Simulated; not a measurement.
## Ti4GaSi2As3: balancing the decomposition

These are results of an electronic-structure code, DFT PBE, scalar-relativistic, plane waves, PAW, not measurements. All cells share a 420 eV cutoff and Γ-centred k meshes spaced at most about 0.3 Å⁻¹ (about 0.25 or finer for metals, 2π included). No spin polarisation.

Energies over the elements count from the elements' standard structures at the same level, with no fitted energy shifts.

These are static total energies at zero pressure. The reference form of As is held partly by dispersion forces, which this level lacks.

A trial structure of Ti4GaSi2As3 (reached from: a relaxed cell, shaken at random and relaxed again; relaxed: space group C2 (No. 5), a = 5.134 Å, b = 5.126 Å, c = 13.301 Å, β = 95.3°) has a formation energy of -0.308 eV/atom. It holds As–As nets (shortest 2.54 Å). At its composition the lowest mixture among the elements and 23 reference phases computed alike (others may be missing) consists of these:

```json
{"phase": "GaAs (F-43m)", "source": "COD", "ΔE_f (eV/atom)": "-0.352"}
{"phase": "TiAs (P6_3/mmc)", "source": "Materials Project", "ΔE_f (eV/atom)": "-0.930"}
{"phase": "TiSi (Pnma)", "source": "Materials Project", "ΔE_f (eV/atom)": "-0.774"}
```

**Question.** Write the balanced decomposition and find its energy per atom, per formula unit and per mole of formula units.

**Answer.** Balancing Ti, Ga, Si and As gives Ti4GaSi2As3 → GaAs + 2 TiAs + 2 TiSi. The left side holds 10 atoms, and the products take 2/10 (GaAs), 4/10 (TiAs) and 4/10 (TiSi) of them. The mixture therefore lies at 2/10 × (-0.352) + 4/10 × (-0.930) + 4/10 × (-0.774) = -0.752 eV/atom. The reaction energy is -0.752 − (-0.308) = -0.444 eV/atom. Times 10 atoms that is -4.440 eV per Ti4GaSi2As3, and times 96.485 it is -428 kJ per mole of Ti4GaSi2As3. Decomposition is downhill, so the trial structure is unstable against this mixture.
